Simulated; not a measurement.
A generated cell, not matched to a known phase here, of TiPt₂: Fddd, origin choice 1 (No. 70), oF24; a = 4.8750 Å, b = 8.1842 Å, c = 9.1069 Å, α = β = γ = 90.00°; Pt 16f (0.000, 0.331, 0.000); Ti 8a (0.000, 0.000, 0.000). The numbers are results of PBEsol (plane waves to 420 eV, PAW, scalar-relativistic), not measurements. Element references, the lowest calculated here: Pt (Fm-3m), Ti (P6/mmm, not the ambient form).

**Question.** Estimate the formation energy of this Fddd form of TiPt2 from the elements that PBEsol returns for this input.

**Answer.** -0.90 eV/atom.

A lower structure of this composition may exist, and whether it forms at all is not checked here.

Static energies, no anion corrections, no zero-point energy. Values are rounded to 0.01 eV/atom. Not shown to be the ambient phase of their composition (a lower form may be missing, and a cell relaxed within its start's symmetry can be a saddle point): TiPt2 (Fddd). Spin-orbit coupling is missing from these energies, which matters for elements this heavy. The compounds carry no spin polarisation.
